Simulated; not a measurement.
An input:

Input:
```yaml
crystal:
  lattice:
    - [3.270499964, 0.0, 0.0]
    - [-1.635249982, 2.8323360519, 0.0]
    - [0.0, 0.0, 38.0]
  periodic: [true, true, false]
  atoms:
    - { symbol: Te, position: [0.0, 0.0, 0.4199692] }
    - { symbol: Mo, position: [0.6666666667, 0.3333333333, 0.4729432] }
    - { symbol: C, position: [0.0, 0.0, 0.5] }
    - { symbol: Mo, position: [0.3333333333, 0.6666666667, 0.5270568] }
    - { symbol: Te, position: [0.0, 0.0, 0.5800308] }
kpoints:
  mp_grid: { grid: [12, 12, 1] }
basis: { xc_grid: 2 }
hamiltonian:
  xc: pbe
  pseudopotentials: { kind: paw }
scf:
  occupations: { method: gaussian, width: 0.05 }
relax:
  f_tol: 0.02
  max_steps: 150
  cell: {}
output:
  eigenvalues: true
```

Task: How many symmetry operations and irreducible k-points will the run report?

Result: 12 operations, 19 of 144 k-points.

Task: With a cutoff of 420 eV, how many plane waves at Γ?

Result: 7015.

It took very roughly 4 core-minutes on shared server cores.

Space group P-3m1 (M2XT2 MXene (hcp sites)-type). The layer was typed in or built on a layer type; whether it exists free-standing was not checked. The cell was relaxed with PBE under the symmetry of its start; its stability against distortions is not shown here. The run is not spin-polarised. Scalar-relativistic: spin–orbit coupling is off unless named, which matters more the heavier the elements.

Potentials: the later of the program's two PAW sets.

The program is a plane-wave DFT code.
